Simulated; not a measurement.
Input:

Input:
```yaml
crystal:
  lattice:
    - [0.0, 4.7955409759, 4.7955409759]
    - [4.7955409759, 0.0, 4.7955409759]
    - [4.7955409759, 4.7955409759, 0.0]
  atoms:
    - { symbol: Al, position: [0.25, 0.25, 0.25] }
    - { symbol: Mo, position: [0.8529467731, 0.8529467731, 0.4411596808] }
    - { symbol: Mo, position: [0.4411596808, 0.8529467731, 0.8529467731] }
    - { symbol: Mo, position: [0.8529467731, 0.4411596808, 0.8529467731] }
    - { symbol: Mo, position: [0.8529467731, 0.8529467731, 0.8529467731] }
    - { symbol: S, position: [0.6147314365, 0.6147314365, 0.6147314365] }
    - { symbol: S, position: [0.1558056905, 0.6147314365, 0.6147314365] }
    - { symbol: S, position: [0.6147314365, 0.1558056905, 0.6147314365] }
    - { symbol: S, position: [0.6147314365, 0.6147314365, 0.1558056905] }
    - { symbol: S, position: [0.1146038699, 0.6561883904, 0.1146038699] }
    - { symbol: S, position: [0.1146038699, 0.1146038699, 0.6561883904] }
    - { symbol: S, position: [0.6561883904, 0.1146038699, 0.1146038699] }
    - { symbol: S, position: [0.1146038699, 0.1146038699, 0.1146038699] }
kpoints:
  mp_grid: { grid: [8, 8, 8] }
  band_path:
    path:
      - [[0.0, 0.0, 0.0], [0.5, 0.0, 0.5], [0.625, 0.25, 0.625]]  # Γ-X-U
      - [[0.375, 0.375, 0.75], [0.0, 0.0, 0.0], [0.5, 0.5, 0.5], [0.5, 0.25, 0.75], [0.5, 0.0, 0.5]]  # K-Γ-L-W-X
    npoints: 10
basis: { xc_grid: 2 }
hamiltonian:
  xc: lda
  pseudopotentials: { kind: paw }
scf:
  n_extra_bands: 26
  convergence: { dr2_threshold: 0.0000000001 }
  occupations: { method: gaussian, width: 0.05 }
checkpoint: { write: metal.run }
output:
  forces: true
  stress: true
  eigenvalues: true
  cutoff_correction: 700 eV
  dos:
    e_range: [-15.0, 12.0]
    de: 0.05
    nscf_kmesh: { grid: [11, 11, 11] }
    projected: { site_lists: { cell: [Al, Mo, S] } }
```

Output (shortened):

```
Pseudopotential: Al, paw, valence charge 3
Pseudopotential: Mo, paw, valence charge 14
Pseudopotential: S, paw, valence charge 6
Functional definition: SPW92
Crystal: 13 atoms, lattice volume = 220.568 Å³
Basis set: ecut = 420 eV, 4285 PW (Γ), exchange–correlation on 96×96×96 points (8 copies of the dense FFT grid, shifted against one another)
Bands: 80, of which v1, the nominal top of the filled ones, is band 54 counted from 1 (53 counted from 0)
Symmetry: 24 space group operations
Space group: F-43m (ITA 216), of the structure as read, at distance tolerance 6.0e-5 Å
k-points: 29 of 512 (time reversal used)
SCF iter   1: F=—  HF=-26852.956875 eV  |F-HF|=—  |Δ(HF+E_count)|=         —  Δρ=7.07e-3  dr2=5.42e-2  ethr=1.77e-3  ⟨swp⟩=6.0  Hψ=9574  notcnv=0  defer=148
preconditioner: auto → Kerker (q_TF=auto, 2.418 Å⁻¹)
SCF iter   2: F=—  HF=-26852.956351 eV  |F-HF|=—  |Δ(HF+E_count)|=   5.24e-4  Δρ=4.18e-3  dr2=2.24e-2  ethr=5.07e-5  ⟨swp⟩=1.6  Hψ=2783  notcnv=0  defer=226
SCF iter   3: F=—  HF=-26852.954242 eV  |F-HF|=—  |Δ(HF+E_count)|=   2.11e-3  Δρ=4.48e-4  dr2=2.83e-4  ethr=2.09e-5  ⟨swp⟩=2.0  Hψ=2364  notcnv=0  defer=226
SCF iter   4: F=—  HF=-26852.954220 eV  |F-HF|=—  |Δ(HF+E_count)|=   2.22e-5  Δρ=1.31e-4  dr2=4.57e-5  ethr=2.65e-7  ⟨swp⟩=2.0  Hψ=2813  notcnv=0  defer=226
SCF iter   5: F=—  HF=-26852.954227 eV  |F-HF|=—  |Δ(HF+E_count)|=   7.26e-6  Δρ=2.91e-5  dr2=3.45e-6  ethr=4.27e-8  ⟨swp⟩=2.0  Hψ=2594  notcnv=0  defer=226
SCF iter   6: F=—  HF=-26852.954001 eV  |F-HF|=—  |Δ(HF+E_count)|=   2.27e-4  Δρ=8.76e-6  dr2=4.94e-7  ethr=3.23e-9  ⟨swp⟩=2.1  Hψ=2881  notcnv=0  defer=226
SCF iter   7: F=—  HF=-26852.954001 eV  |F-HF|=—  |Δ(HF+E_count)|=   1.11e-8  Δρ=2.73e-6  dr2=3.32e-8  ethr=4.61e-10  ⟨swp⟩=2.5  Hψ=2613  notcnv=0  defer=226
SCF iter   8: F=—  HF=-26852.954001 eV  |F-HF|=—  |Δ(HF+E_count)|=   4.12e-9  Δρ=5.30e-7  dr2=7.96e-10  ethr=3.10e-11  ⟨swp⟩=2.0  Hψ=2526  notcnv=0  defer=226
SCF iter   9: F=-26852.954001 eV  HF=-26852.954001 eV  |F-HF|=4.37e-11  |Δ(HF+E_count)|=  2.91e-11  Δρ=1.19e-7  dr2=5.74e-11  ethr=1.00e-12  ⟨swp⟩=12.0  Hψ=11511  notcnv=0
SCF 1 converged in 9 iterations: F = -26852.954001 eV  dr2 = 5.74e-11
NSCF: frozen V_eff on 62 k-points
NSCF: frozen V_eff on 56 k-points
SCF converged after 9 iterations
Free energy (F): -26852.954001 eV
Harris-Foulkes:  -26852.954001 eV  (|F-HF|=4.37e-11)
Internal energy: -26852.930828 eV  (E = F + TS)
E sigma→0 (E₀):  -26852.942414 eV
Entropy (-TS):   -0.023173 eV (-1.783 meV/atom)
Estimated correction to a cutoff of 700 eV: -0.008248 eV
Fermi energy:    11.016163 eV
--- Per-component energies (eV) ---
  E_band       = -555.362703
  E_kinetic    = 2669.377716
  E_local      = -7375.448700  (includes V_loc(G=0)·N_el)
  E_nonlocal   = 838.166735
  E_hartree    = 2804.651932
  E_xc         = -1548.303314
  E_vxc        = -1657.899810  (∫ρ·V_xc dr)
  E_paw        = -17352.613696  (= ΣΔE_a)
  E_vpaw       = -638.862707  (= ΣTr[D̂ρ^β])
  E_aug_tail   = 0.000102  (compensation charges beyond the density's cutoff)
  E_ewald      = -6891.934164
  E_core_change = 3.172562  (= ΣΔE_core)
  E_smearing   = -0.023173  (= −TS)
  E_closure    =  0.000000  (closes the sum)
  Σ components = -26852.954001   (vs F -26852.954001, Δ=0.00e0)
  [band-id]    e_kinetic+e_local+e_nonlocal+2·e_hartree+e_vxc+e_vpaw+e_augmentation_tail = -555.362801   (vs E_band -555.362703, Δ=-9.77e-5)
--- Forces (eV/Å), atoms counted from 1 ---
  atom   1  Al     0.00000000     0.00000000     0.00000000
  atom   2  Mo     0.00022811     0.00022811    -0.00022811
  atom   3  Mo    -0.00022811     0.00022811     0.00022811
  atom   4  Mo     0.00022811    -0.00022811     0.00022811
  atom   5  Mo    -0.00022811    -0.00022811    -0.00022811
  atom   6  S     -0.00129715    -0.00129715    -0.00129715
  atom   7  S     -0.00129715     0.00129715     0.00129715
  atom   8  S      0.00129715    -0.00129715     0.00129715
  atom   9  S      0.00129715     0.00129715    -0.00129715
  atom  10  S     -0.00062324     0.00062324    -0.00062324
  atom  11  S     -0.00062324    -0.00062324     0.00062324
  atom  12  S      0.00062324    -0.00062324    -0.00062324
  atom  13  S      0.00062324     0.00062324     0.00062324
  max |Σ_I F_I| component: 1.34e-16 eV/Å
--- Stress (GPa, compression-positive) ---
        0.005625       0.000000       0.000000
        0.000000       0.005625       0.000000
        0.000000       0.000000       0.005625
  P = ⅓ Tr σ = 0.0056 GPa (0.056 kbar)
--- Band table (eV; the first three rows and the last of 29) ---
  k-point 0: bands = ["-49.7257", "-49.6302", "-49.6302", "-49.6302", "-24.3924", "-24.0781", "-24.0781", "-24.0781", "-23.9398", "-23.9398", "-23.7026", "-23.7026", "-23.7026", "-23.6561", "-23.6561", "-23.6561", "-3.7779", "-1.9178", "-1.8689", "-1.8689", …
  k-point 1: bands = ["-49.7256", "-49.6303", "-49.6302", "-49.6302", "-24.3903", "-24.0776", "-24.0771", "-24.0771", "-23.9395", "-23.9395", "-23.7036", "-23.7036", "-23.7026", "-23.6591", "-23.6565", "-23.6565", "-3.7220", "-1.9971", "-1.8830", "-1.8669", …
  k-point 2: bands = ["-49.7254", "-49.6305", "-49.6302", "-49.6302", "-24.3851", "-24.0763", "-24.0747", "-24.0747", "-23.9388", "-23.9388", "-23.7060", "-23.7060", "-23.7026", "-23.6665", "-23.6575", "-23.6575", "-3.5596", "-2.1672", "-2.0399", "-1.8620", …
  k-point 28: bands = ["-49.7248", "-49.6311", "-49.6302", "-49.6302", "-24.3725", "-24.0749", "-24.0697", "-24.0663", "-23.9391", "-23.9354", "-23.7103", "-23.7081", "-23.7075", "-23.6765", "-23.6642", "-23.6632", "-2.8184", "-2.4715", "-2.4511", "-2.3279", …
```

Cost: about 2.9 core-minutes (a rough figure) on shared cores.

The first step of the workflow began from a Materials Project structure, measured or hypothetical; the Crystallography Open Database files this formula in space group No. 216, but the cells were not matched. Whether it is the stable phase at ambient conditions was not checked. The cell was relaxed with LDA under the symmetry of its start; of distortions, only those at the zone centre were tested. The run is not spin-polarised. With an odd number of electrons in the cell and no spin polarisation, the count alone makes it a metal. Scalar-relativistic: spin–orbit coupling is off unless named, which matters more the heavier the elements.

Potentials: the later of the program's two PAW sets.

The program is a plane-wave DFT code.
